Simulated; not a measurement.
# Straining Ti$_{2}$Rh

The calculation used an electronic-structure code, DFT PBEsol, scalar-relativistic, plane waves, PAW. (420 eV cutoff, 12×12×4 k-mesh, Gaussian smearing of 0.10 eV, no spin polarisation)

Starting point, cell and atoms relaxed:

```
Ti Rh
1.0
     3.03279    0.00000    0.00000
     0.00000    3.03279    0.00000
     0.00000    0.00000    9.68715
Ti Rh
4 2
Direct
  0.50000 0.50000 0.16206
  0.00000 0.00000 0.33794
  0.00000 0.00000 0.66206
  0.50000 0.50000 0.83794
  0.00000 0.00000 0.00000
  0.50000 0.50000 0.50000
```

Deformation: biaxial strain in the a-b plane, with the length and tilt of c and the atoms relaxed, all within the symmetry that the strain leaves. Energies are extrapolated to zero smearing.

```
strain (%)  ΔE (meV/atom) a (Å) b (Å) c (Å)
      -4.0           46.0  2.911  2.911  10.158
      -2.0           11.5  2.972  2.972   9.896
      +0.0            0.0  3.033  3.033   9.687
      +2.0           10.7  3.093  3.093   9.508
      +4.0           41.4  3.154  3.154   9.345
```

Q: What stiffness (1/V) d²E/dε² at zero strain does a cubic fit over all points give?

A: A cubic fit gives (1/V) d²E/dε² = 588 GPa at zero strain (twice the biaxial modulus).

Q: How does the free axis c answer a small strain?

A: Between the innermost points its strain is -1.00 times the applied one.

Wall times with 6 atoms in the input, where recorded: PBEsol single point, 21 s; PBEsol cell relaxation (4 runs), 93 s to 1.7 min each. They ran on one thread (processor not recorded). Launch command: `dft run input.yaml --threads 1 --pin off --max-ram 1331MiB --backend cpu --events-out ev --progress --plain --runs-dir out`. Each time covers all that its run computed. The program was a development build.
